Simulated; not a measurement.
A plane-wave DFT run (scalar-relativistic PAW potentials unless the input names others): input and command.

```yaml
crystal:
  lattice:
    - [4.8088811329, 0.0, 0.0]
    - [-2.4044405665, 4.1646132249, 0.0]
    - [0.0, 0.0, 3.74336565]
  atoms:
    - { symbol: Be, position: [0.16016236, 0.32032472, 0.25] }
    - { symbol: Be, position: [0.67967528, 0.83983764, 0.25] }
    - { symbol: Be, position: [0.16016236, 0.83983764, 0.25] }
    - { symbol: Be, position: [0.83983764, 0.67967528, 0.75] }
    - { symbol: Be, position: [0.32032472, 0.16016236, 0.75] }
    - { symbol: Be, position: [0.83983764, 0.16016236, 0.75] }
    - { symbol: Rh, position: [0.33333333, 0.66666667, 0.75] }
    - { symbol: Rh, position: [0.66666667, 0.33333333, 0.25] }
basis:
  ecutwfc: 420
kpoints:
  mp_grid: { grid: [9, 9, 10] }
hamiltonian:
  xc: pbesol
scf:
  occupations: { method: gaussian, width: 0.1 }
  convergence: { dr2_threshold: 1.0e-20 }
  max_iter: 50
output:
  forces: true
  eigenvalues: true
  stress: true
```

```bash
dft run input.yaml --threads 1 --pin off --max-ram 2560MiB --backend cpu --events-out ev --progress --plain --runs-dir out
```

Abridged log:
```
Basis set: ecut = 420 eV, 1465 PW (Γ), exchange–correlation on 72×72×54 points (8 copies of the dense FFT grid, shifted against one another)
Bands: 31, of which v1, the nominal top of the filled ones, is band 23 counted from 1 (22 counted from 0)
Symmetry: 24 space group operations
k-points: 72 of 810
SCF iter   1: F=—  HF=-13223.163127 eV  |F-HF|=—  |Δ(HF+E_count)|=         —  Δρ=5.67e-3  dr2=1.67e-2  ethr=1.77e-3  ⟨swp⟩=6.8  Hψ=10593  notcnv=0  defer=28
SCF iter   2: F=—  HF=-13223.160311 eV  |F-HF|=—  |Δ(HF+E_count)|=   2.82e-3  Δρ=2.82e-3  dr2=3.94e-3  ethr=3.63e-5  ⟨swp⟩=1.1  Hψ=2891  notcnv=0  defer=36
SCF iter   3: F=—  HF=-13223.159713 eV  |F-HF|=—  |Δ(HF+E_count)|=   5.99e-4  Δρ=5.80e-4  dr2=2.03e-4  ethr=8.57e-6  ⟨swp⟩=2.5  Hψ=3203  notcnv=0  defer=36
SCF iter   4: F=—  HF=-13223.159675 eV  |F-HF|=—  |Δ(HF+E_count)|=   3.82e-5  Δρ=1.78e-4  dr2=3.16e-5  ethr=4.42e-7  ⟨swp⟩=2.5  Hψ=3391  notcnv=0  defer=36
SCF iter   5: F=—  HF=-13223.159653 eV  |F-HF|=—  |Δ(HF+E_count)|=   2.15e-5  Δρ=2.45e-5  dr2=4.35e-7  ethr=6.86e-8  ⟨swp⟩=2.4  Hψ=2946  notcnv=0  defer=36
SCF iter   6: F=—  HF=-13223.159654 eV  |F-HF|=—  |Δ(HF+E_count)|=   6.18e-7  Δρ=4.18e-6  dr2=1.57e-8  ethr=9.45e-10  ⟨swp⟩=2.2  Hψ=3040  notcnv=0  defer=36
SCF iter   7: F=—  HF=-13223.159654 eV  |F-HF|=—  |Δ(HF+E_count)|=   3.30e-9  Δρ=8.97e-7  dr2=4.26e-10  ethr=3.41e-11  ⟨swp⟩=2.4  Hψ=3231  notcnv=0  defer=36
SCF iter   8: F=—  HF=-13223.159654 eV  |F-HF|=—  |Δ(HF+E_count)|=  9.64e-11  Δρ=3.72e-7  dr2=1.12e-10  ethr=9.27e-13 (applied; sched 1.00e-12)  ⟨swp⟩=2.4  Hψ=3392  notcnv=0  defer=36
SCF iter   9: F=—  HF=-13223.159654 eV  |F-HF|=—  |Δ(HF+E_count)|=  2.55e-11  Δρ=3.03e-8  dr2=1.19e-12  ethr=2.44e-13 (applied; sched 1.00e-12)  ⟨swp⟩=2.3  Hψ=2852  notcnv=0  defer=45
SCF iter  10: F=—  HF=-13223.159654 eV  |F-HF|=—  |Δ(HF+E_count)|=  1.82e-12  Δρ=5.61e-9  dr2=1.79e-14  ethr=2.60e-15 (applied; sched 1.00e-12)  ⟨swp⟩=2.3  Hψ=2978  notcnv=0  defer=171
SCF iter  11: F=—  HF=-13223.159654 eV  |F-HF|=—  |Δ(HF+E_count)|=  1.82e-12  Δρ=1.36e-9  dr2=5.31e-16  ethr=3.90e-17 (applied; sched 1.00e-12)  ⟨swp⟩=2.1  Hψ=3051  notcnv=0  defer=171
SCF iter  12: F=—  HF=-13223.159654 eV  |F-HF|=—  |Δ(HF+E_count)|=  1.82e-12  Δρ=3.86e-10  dr2=4.52e-17  ethr=1.15e-18 (applied; sched 1.00e-12)  ⟨swp⟩=2.4  Hψ=3594  notcnv=0  defer=171
SCF iter  13: F=—  HF=-13223.159654 eV  |F-HF|=—  |Δ(HF+E_count)|=  1.82e-12  Δρ=7.19e-11  dr2=1.97e-18  ethr=9.19e-19 (applied; sched 1.00e-12)  ⟨swp⟩=1.0  Hψ=2061  notcnv=0  defer=171
SCF iter  14: F=-13223.159654 eV  HF=-13223.159654 eV  |F-HF|=0.00e0  |Δ(HF+E_count)|=  1.82e-12  Δρ=3.85e-12  dr2=4.68e-21  ethr=1.00e-12  ⟨swp⟩=5.3  Hψ=7003  notcnv=0
SCF 1 converged in 14 iterations: F = -13223.159654 eV  dr2 = 4.68e-21
SCF converged after 14 iterations
Free energy (F): -13223.159654 eV
Harris-Foulkes:  -13223.159654 eV  (|F-HF|=0.00e0)
Internal energy: -13223.151439 eV  (E = F + TS)
E sigma→0 (E₀):  -13223.155546 eV
Entropy (-TS):   -0.008215 eV (-1.027 meV/atom)
Fermi energy:    13.095405 eV
--- Forces (eV/Å), atoms counted from 1 ---
  atom   1  Be     0.00000000     0.04626079     0.00000000
  atom   2  Be    -0.04006302    -0.02313040     0.00000000
  atom   3  Be     0.04006302    -0.02313040     0.00000000
  atom   4  Be     0.00000000    -0.04626079     0.00000000
  atom   5  Be     0.04006302     0.02313040     0.00000000
  atom   6  Be    -0.04006302     0.02313040     0.00000000
  atom   7  Rh     0.00000000     0.00000000     0.00000000
  atom   8  Rh     0.00000000     0.00000000     0.00000000
--- Stress (GPa, compression-positive) ---
       -2.519001       0.000000       0.000000
        0.000000      -2.519001       0.000000
        0.000000       0.000000      -2.616165
  P = ⅓ Tr σ = -2.5514 GPa (-25.514 kbar)
```

One setting here is needlessly strict: a threshold far tighter than needed (scf.convergence.dr2_threshold: not typed → 1e-20). It leaves the result as it was and can only cost iterations: the run converged in 14 SCF iterations (reference: 6) with an energy at zero smearing within 0.01 meV/atom of the reference's, pressure -2.55 GPa, largest force 0.046 eV/Å, no gap on the mesh. A reference run from the same start on usual settings converged with pressure -2.55 GPa, largest force 0.046 eV/Å, no gap on the mesh.

Run times: of two timed runs behind this (inputs of 8 atoms), the shorter took 10 s of wall time and the longer 13 s, on one thread (processor not recorded). Of these: PBEsol single point, 10 s. The program was a development build.
